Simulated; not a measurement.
BeSe:
```
BeSe
1.0
    0.00000     2.58091     2.58091
    2.58091     0.00000     2.58091
    2.58091     2.58091     0.00000
Se Be
1 1
Direct
  0.75000   0.75000   0.75000
  0.00000   0.00000   0.00000
```

x, y and z are the axes in which the lattice vectors are written.

Task: Give the high-frequency dielectric tensor and the Born effective charge tensors of the independent atoms from DFPT, r²SCAN in a plane-wave PAW code.

Result: 
ε∞:
```
5.57  0.00  0.00
0.00  5.57  0.00
0.00  0.00  5.57
```
Z* of atom 1 (Se), rows: field, columns: displacement, in e:
```
-1.63   0.00   0.00
 0.00  -1.63   0.00
 0.00   0.00  -1.63
```
Z* of atom 2 (Be), rows: field, columns: displacement, in e:
```
1.63  0.00  0.00
0.00  1.63  0.00
0.00  0.00  1.63
```

Static charges for comparison (Bader): Se1 -1.64, Be2 +1.64 e. Born charges measure polarisation by displacement and can exceed these by far.

Space group F-43m (zinc blende). The r²SCAN relaxation kept the symmetry of its start; phonons on a q-mesh show no instability. Spin–orbit coupling is left out wherever it is not named.

Potentials: the later of the program's two PAW sets.
